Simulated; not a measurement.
AgI (rock salt, Fm-3m) is relaxed with the unnamed program at the PBEsol level (PAW). What lattice parameters of the conventional cell result?

a = 5.985 Å.

Is it a metal or does it have a gap at this level?

A gap of 0.38 eV, indirect.

This is a known high-pressure phase of the composition, computed here at zero pressure and temperature. The PBEsol relaxation kept the symmetry of its start; whether a distortion lowers the energy is not shown. No spin polarisation was allowed. Spin–orbit coupling is left out wherever it is not named.

Potentials: the later of the program's two PAW sets.
